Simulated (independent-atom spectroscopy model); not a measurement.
X-ray reflectivity of LiNbO₃ / Ti / Ga₂O₃ / Pt / SrTiO₃

Model calculation of the specular X-ray reflectivity by Parratt recursion with Névot-Croce roughness and Henke factors; no beam divergence or background; θ is the grazing angle of incidence, not 2θ. Photon energy 8047.8 eV; layers from the top.

| layer | density (g/cm³) | thickness (nm) | roughness of its top (nm) |
| --- | --- | --- | --- |
| LiNbO₃ | 4.17 | 26.8 | 0.32 |
| Ti | 4.49 | 23.6 | 0.62 |
| Ga₂O₃ | 5.07 | 2.99 | 0.64 |
| Pt | 20.52 | 9.75 | 0.87 |
| SrTiO₃ | 5.12 | substrate | 0.64 |

(θ (°), log₁₀ R): (0.070, -0.01), (0.090, -0.01), (0.110, -0.01), (0.130, -0.02), (0.150, -0.02), (0.170, -0.02), (0.190, -0.03), (0.210, -0.04), (0.230, -0.05), (0.250, -0.06), (0.270, -0.10), (0.290, -0.30), (0.310, -0.64), (0.330, -1.75), (0.350, -0.50), (0.370, -1.16), (0.390, -0.61), (0.410, -0.59), (0.430, -0.87), (0.450, -0.47), (0.470, -0.54), (0.490, -0.73), (0.510, -0.53), (0.530, -0.58), (0.550, -0.77), (0.570, -0.64), (0.590, -0.70), (0.610, -1.03), (0.630, -1.06), (0.650, -1.13), (0.670, -1.68), (0.690, -2.10), (0.710, -2.03), (0.730, -2.21), (0.750, -2.27), (0.770, -2.75), (0.790, -2.08), (0.810, -1.78), (0.830, -2.02), (0.850, -2.14)

The reflectivity stays below one half from 0.31° on. Away from its ends the grid shows 7 minima deeper than 0.02 in log₁₀ R, and log₁₀ R is -2.1 at 0.85°. Above the critical angle this step would barely resolve the fastest fringes.
